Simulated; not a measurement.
All numbers below come from an electronic-structure code, DFT PBE, scalar-relativistic, plane waves, PAW. Settings: cutoff 420 eV, Γ-centred meshes spaced at most about 0.3 Å⁻¹, and about 0.25 Å⁻¹ or finer for metals (2π included), Gaussian smearing. No spin polarisation.

These are static total energies at zero pressure.

Two forms of SnTeCl2 were relaxed alike.

A.

```
Sn Te Cl
1.0
     3.39445    0.00000    0.00000
     0.00000    3.39445    0.00000
     0.00000    0.00000   12.31196
Sn Te Cl
1 1 2
Direct
  0.50000 0.50000 0.00000
  0.50000 0.50000 0.50000
  0.00000 0.00000 0.86060
  0.00000 0.00000 0.13940
```

B.

```
Sn Te Cl
1.0
     4.31019    0.00000    0.00000
     0.00000    4.31019    0.00000
     0.00000    0.00000    8.00724
Sn Te Cl
1 1 2
Direct
  0.00000 0.00000 0.00000
  0.50000 0.50000 0.00000
  0.00000 0.00000 0.30348
  0.00000 0.00000 0.69652
```

Question: Which is lower in energy, and by how much?

Answer: A is lower, by 118 meV/atom. A has space group P4/mmm (No. 123), 35.5 Å³/atom and no gap on its mesh; B has space group P4/mmm (No. 123), 37.2 Å³/atom and no gap. Counting Cl or Te atoms around Sn (for each partner element, those within 1.25 times its shortest distance or 1.15 times the sum of covalent radii, where it is the nearest in units of that sum or under 1.3; the shortest distance is added where it is long for a bond), A has Sn 8 from 3.0 Å and B has Sn 6. In A, Sn has 8 Cl at 2.95 Å and 4 Sn at 3.39 Å; Te has 4 Te at 3.39 Å; Cl is surrounded by 4 Sn at 2.95 Å and 5 Cl at 3.39–3.43 Å. In B, around Sn lie 2 Cl at 2.43 Å and 4 Te at 3.05 Å; around Te lie 4 Sn at 3.05 Å; Cl has 1 Sn at 2.43 Å. Both come from invented guesses.

No dispersion correction is applied, so the spacing and binding between layers, chains or molecules are poorly described (P4/mmm at 35.5 Å³/atom, P4/mmm at 37.2 Å³/atom), and this can change margins and order among such cells. Spin–orbit coupling, which can matter for Te, is left out. The zero gap of P4/mmm at 35.5 Å³/atom, P4/mmm at 37.2 Å³/atom may come from the functional, which often closes small gaps. Cells relaxed within their symmetry can be saddle points.
